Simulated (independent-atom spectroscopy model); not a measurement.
Ba₂FeCoClF₇: electron backscattering and penetration

Material: Ba₂FeCoClF₇, density 4.573 g/cm³ (from a DFT-relaxed cell). Monte Carlo simulation with 6000 electron tracks, free-atom Dirac elastic cross sections and the Joy-Luo stopping power; no straggling, secondaries or channelling.

Input settings:

```yaml
task: "sem"
elements: ["Ba", "Fe", "Co", "Cl", "F"]
counts: [2, 1, 1, 1, 7]
density: 4.573   # g/cm^3
beam_energy: [3, 10, 20]   # keV
tilt: 70   # deg
```

Beam tilt 70° from the normal.

```csv
beam (keV),backscatter coefficient,mean exit energy / beam energy,depth holding 99 % of tracks (nm),median deposition depth (nm),radius holding 90 % of exits (nm)
3,0.55,0.76,85,18,56
10,0.57,0.80,560,140,350
20,0.59,0.81,1800,440,1100
```

Run: 0.68 s of CPU time on 1 thread of Intel(R) Xeon(R) Processor @ 2.60GHz (shared host), peak memory 0.87 GiB.
